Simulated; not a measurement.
The end point of a relaxation of SiC. Space group Fm-3m (No. 225), rock salt type. Computed with PBE (plane waves to 420 eV, PAW, scalar-relativistic).

```cif
data_C4Si4
_chemical_formula_sum 'Si4 C4'
_space_group_name_H-M_alt 'Fm-3m'
_space_group_IT_number 225
_space_group_name_Hall '-F 4 2 3'
_cell_length_a 4.05635
_cell_length_b 4.05635
_cell_length_c 4.05635
_cell_angle_alpha 90.000
_cell_angle_beta 90.000
_cell_angle_gamma 90.000
loop_
_atom_site_label
_atom_site_type_symbol
_atom_site_symmetry_multiplicity
_atom_site_Wyckoff_symbol
_atom_site_fract_x
_atom_site_fract_y
_atom_site_fract_z
_atom_site_occupancy
Si1 Si 4 b 0.50000 0.50000 0.50000 1
C1 C 4 a 0.00000 0.00000 0.00000 1
```
(The calculation used a cell of 2 atoms; values per cell refer to that cell.)

```yaml
volume_per_atom: 8.34 Å³
band_gap: zero (metallic)
Density of states at the Fermi level: about 0.16 states/eV/atom (0.05 eV Fermi–Dirac broadening, 20×20×20 k-mesh)
shortest_distances: C–Si 2.03 Å; Si–Si 2.87 Å; C–C 2.87 Å
k-mesh: 20×20×20
```

Band energies at high-symmetry points (eV from the Fermi level; labels of this space group; no spin-orbit coupling), from −5 eV up to 2.3 eV:

```csv
point,energies
Γ,0.05 0.05 0.05
X,-4.23 -4.23 -0.91
U,-3.40 1.23
K,-3.40 1.23
L,-0.98 -0.98
W,–
```

No spin polarisation in the result.

The run could not lose the symmetry of its start.

The relaxed structure has the type that SiC is known to take under pressure; here it was relaxed at zero pressure, from a generated start.
